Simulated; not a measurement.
SnO₂ (rutile, P4_2/mnm) under volume change, plane-wave PAW PBE, shape and atoms relaxed at each volume.

```
V (Å³/atom)  E − E(relaxed) (meV/atom)  P (GPa)  gap on the k-mesh (eV)
-----------  -------------------------  -------  ----------------------
11.445                            65.0    20.28                    1.68
11.822                            27.0    12.24                    1.31
12.200                             6.3     5.54                    0.98
12.577                             0.0     0.00                    0.68
12.954                             5.5    -4.55                    0.42
13.332                            20.7    -8.19                    0.21
13.709                            43.5   -11.03                    0.04
```

Problem. What does a third-order Birch–Murnaghan fit give for V₀, B₀ and B′?

Solution. V₀ = 12.58 Å³/atom, B₀ = 165 GPa, B′ = 5.7.

The cell was relaxed with PBE under the symmetry of its start. Scalar-relativistic: spin–orbit coupling is off unless named, which matters more the heavier the elements.

Potentials: the earlier of the program's two PAW sets.
